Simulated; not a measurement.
Input file for the program:

Input:
```yaml
crystal:
  lattice:
    - [0.0, 2.0910181208, 2.0910181208]
    - [2.0910181208, 0.0, 2.0910181208]
    - [2.0910181208, 2.0910181208, 0.0]
  atoms:
    - { symbol: Ti, position: [0.0, 0.0, 0.0] }
    - { symbol: O, position: [0.5, 0.5, 0.5] }
kpoints:
  mp_grid: { grid: [17, 17, 17] }
hamiltonian:
  xc: lda
  pseudopotentials: { kind: paw }
scf:
  occupations: { method: fermi_dirac, width: 0.1 }
phonons:
  method: dfpt
  response_accuracy: low
  eigenvectors: true
  rigid_motions: translations
```

Output (shortened):

```
Pseudopotential: Ti, paw, valence charge 12
Pseudopotential: O, paw, valence charge 6
Functional definition: SPW92
Crystal: 2 atoms, lattice volume = 18.285 Å³
Basis set: ecut = 420 eV, 339 PW (Γ), exchange–correlation on 40×40×40 points (8 copies of the dense FFT grid, shifted against one another)
Bands: 13, of which v1, the nominal top of the filled ones, is band 9 counted from 1 (8 counted from 0)
Symmetry: 48 space group operations
k-points: 405 of 4913 (irreducible under 8 space group operations, time reversal used)
SCF iter   1: F=—  HF=-3008.199697 eV  |F-HF|=—  |Δ(HF+E_count)|=         —  Δρ=1.89e-2  dr2=5.71e-2  ethr=1.77e-3  ⟨swp⟩=4.8  Hψ=55434  notcnv=0
automatic band count: the SCF goes on with 17 bands, as 13 were too few: the levels above may hold too much charge
preconditioner: auto → none
SCF iter   2: F=—  HF=-3008.190920 eV  |F-HF|=—  |Δ(HF+E_count)|=   8.78e-3  Δρ=1.15e-2  dr2=2.42e-2  ethr=3.17e-4  ⟨swp⟩=1.9  Hψ=11229  notcnv=0
SCF iter   3: F=—  HF=-3008.185243 eV  |F-HF|=—  |Δ(HF+E_count)|=   5.68e-3  Δρ=1.43e-3  dr2=3.38e-4  ethr=1.35e-4  ⟨swp⟩=1.2  Hψ=6776  notcnv=0
SCF iter   4: F=—  HF=-3008.185123 eV  |F-HF|=—  |Δ(HF+E_count)|=   1.20e-4  Δρ=1.81e-4  dr2=4.77e-6  ethr=1.88e-6  ⟨swp⟩=2.7  Hψ=10552  notcnv=0
SCF iter   5: F=—  HF=-3008.185121 eV  |F-HF|=—  |Δ(HF+E_count)|=   1.81e-6  Δρ=2.28e-5  dr2=5.10e-8  ethr=2.65e-8  ⟨swp⟩=2.0  Hψ=8148  notcnv=0
SCF iter   6: F=—  HF=-3008.185121 eV  |F-HF|=—  |Δ(HF+E_count)|=   3.86e-7  Δρ=5.83e-7  dr2=1.34e-11  ethr=2.84e-10  ⟨swp⟩=2.3  Hψ=8389  notcnv=0
SCF iter   7: F=-3008.185121 eV  HF=-3008.185121 eV  |F-HF|=9.09e-13  |Δ(HF+E_count)|=  8.64e-12  Δρ=7.70e-8  dr2=3.89e-13  ethr=1.00e-12  ⟨swp⟩=6.1  Hψ=23623  notcnv=0
SCF 1 converged in 7 iterations: F = -3008.185121 eV  dr2 = 3.89e-13
DFPT response loops at Γ: preconditioner auto → Kerker (q_TF=auto, 2.721 Å⁻¹) (partly filled bands, converged f_vac=0.000) …
SCF converged after 7 iterations
Free energy (F): -3008.185121 eV
Harris-Foulkes:  -3008.185121 eV  (|F-HF|=9.09e-13)
Internal energy: -3008.147673 eV  (E = F + TS)
E sigma→0 (E₀):  -3008.166397 eV
Entropy (-TS):   -0.037448 eV (-18.724 meV/atom)
Fermi energy:    18.493086 eV
--- Per-component energies (eV) ---
  E_band       = -79.679185
  E_kinetic    = 454.110850
  E_local      = -863.038986  (includes V_loc(G=0)·N_el)
  E_nonlocal   = 63.266685
  E_hartree    = 347.191512
  E_xc         = -171.602710
  E_vxc        = -218.116525  (∫ρ·V_xc dr)
  E_paw        = -1147.543689  (= ΣΔE_a)
  E_vpaw       = -210.286743  (= ΣTr[D̂ρ^β])
  E_aug_tail   = 0.002492  (compensation charges beyond the density's cutoff)
  E_ewald      = -1690.956699
  E_core_change = 0.422872  (= ΣΔE_core)
  E_smearing   = -0.037448  (= −TS)
  E_closure    = 0.000000  (closes the sum)
  Σ components = -3008.185121   (vs F -3008.185121, Δ=0.00e0)
  [band-id]    e_kinetic+e_local+e_nonlocal+2·e_hartree+e_vxc+e_vpaw+e_augmentation_tail = -79.679203   (vs E_band -79.679185, Δ=-1.78e-5)
--- Band table (eV; the first three rows and the last of 405) ---
  k-point 0: bands = ["-38.9757", "-15.2617", "-15.2617", "-15.2617", "-4.0152", "12.5974", "12.5974", "12.5974", "17.3246", "17.3246", "17.3246", "18.6766", "18.6766", "19.8686", "30.9235", "38.2917", "38.2917"]
  k-point 1: bands = ["-38.9713", "-15.2951", "-15.2639", "-15.2639", "-3.9588", "12.3814", "12.4780", "12.4780", "17.3671", "17.4004", "17.4004", "18.8330", "18.8330", "20.0623", "31.0161", "38.1351", "38.1860"]
  k-point 2: bands = ["-38.9587", "-15.3892", "-15.2701", "-15.2701", "-3.7972", "11.8167", "12.1658", "12.1658", "17.4790", "17.6126", "17.6126", "19.2623", "19.2623", "20.5844", "31.1954", "37.8247", "37.8247"]
  k-point 404: bands = ["-38.8029", "-15.7622", "-15.7075", "-15.5635", "-2.8922", "10.1793", "10.4900", "10.5398", "17.9201", "18.4550", "20.4758", "20.6627", "21.6521", "28.6609", "29.2375", "29.9437", "33.7424"]
--- Phonons (Γ-DFPT): 2 representative perturbations + reference, on 405 of 4913 k-points (Σ response iterations 6) ---
  ASR residual: 1.106e-3 → 0.000e0 eV/Å²; symmetrization residual: 9.980e-6 eV/Å²
  ASR residual per site (eV/Å²): 1.11e-3 1.10e-4
  Γ frequencies (cm⁻¹): 0.00 0.00 0.00 429.73 429.73 429.73
  non-analytic LO–TO correction: not included (Born effective charges unavailable; polar crystals: no LO–TO splitting at Γ)
```

Cost: about 30 core-seconds (a rough figure) on shared cores.

Space group Fm-3m (rock salt). The workflow started from an entry of the Crystallography Open Database (COD), which files this formula under 2 space groups. Its standing as an ambient phase is unchecked. Symmetry was held in the LDA relaxation; of distortions, only those at the zone centre were tested. No spin polarisation was allowed. Without spin polarisation and U, an open-shell compound can come out a false metal. As this level gives no gap, phonon frequencies hold no LO–TO term and depend on the k-mesh and smearing (Fermi–Dirac, 0.1 eV here).

Potentials: the later of the program's two PAW sets.

The program is a plane-wave DFT code.
